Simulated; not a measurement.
RbZn4As3:
Space group P4/mmm (No. 123); a = b = 4.1485 Å, c = 10.4215 Å, α = β = γ = 90.00°

```tsv
atom	site	symmetry	x	y	z
Rb	1b	4/mmm	0.0000	0.0000	0.5000
Zn	4i	2mm.	0.0000	0.5000	0.1574
As	2h	4mm	0.5000	0.5000	0.2891
As	1a	4/mmm	0.0000	0.0000	0.0000
```

Relaxed at zero pressure with plane-wave PAW r²SCAN.

Question: The volume is raised by 3 % and shape and atoms relax at that volume. What pressure results, and how do the axes share the change?

Answer: -1.0 GPa; a 0.7 %, b 0.7 %, c 1.6 %; the energy rises by 2 meV/atom.

Question: The gap sampled on the k-mesh is 0.29 eV before. And after?

Answer: 0.26 eV.

Question: Give the new structure.

Answer: 
Space group P4/mmm (No. 123); a = 4.178 Å, b = 4.178 Å, c = 10.584 Å, α = 90.00°, β = 90.00°, γ = 90.00°

| atom | site | symmetry | x | y | z |
|---|---|---|---|---|---|
| Rb | 1b | 4/mmm | 0.0000 | 0.0000 | 0.5000 |
| Zn | 4i | 2mm. | 0.0000 | 0.5000 | 0.1555 |
| As | 2h | 4mm | 0.5000 | 0.5000 | 0.2846 |
| As | 1a | 4/mmm | 0.0000 | 0.0000 | 0.0000 |

The phase is kept; no other phase was compared at this pressure.

The workflow started from an entry of the Crystallography Open Database (COD, 200 K). Its standing as an ambient phase is unchecked. The cell was relaxed with r²SCAN under the symmetry of its start; whether a distortion lowers the energy is not shown. Scalar-relativistic: spin–orbit coupling is off unless named, which matters more the heavier the elements.

Potentials: the later of the program's two PAW sets.
